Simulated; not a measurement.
A generated cell, in the space group of a known form (sites not compared), of CaTiO3: Pm-3m (No. 221), cP5, cubic perovskite type; a = b = c = 3.8410 Å, α = β = γ = 90.00°; Ca 1a (0.000, 0.000, 0.000); Ti 1b (0.500, 0.500, 0.500); O 3c (0.000, 0.500, 0.500). Calculation: PBEsol (plane waves to 420 eV, PAW, scalar-relativistic). Element references, the lowest calculated here: Ca (Fm-3m), Ti (P6₃/mmc), O (C2/m, ferromagnetic, forced by one molecule a cell; α-O2 is antiferromagnetic); gases are represented by their molecular solids.

Q: Predict the formation energy of this Pm-3m form of CaTiO3 from the elements from PBEsol.

A: -3.18 eV/atom.

A lower structure of this composition may exist.

Static energies, no anion corrections, no zero-point energy. Values are rounded to 0.01 eV/atom. Not shown to be the ambient phase of their composition (a lower form may be missing, and a cell relaxed within its start's symmetry can be a saddle point): CaTiO3 (Pm-3m). The compounds carry no spin polarisation.
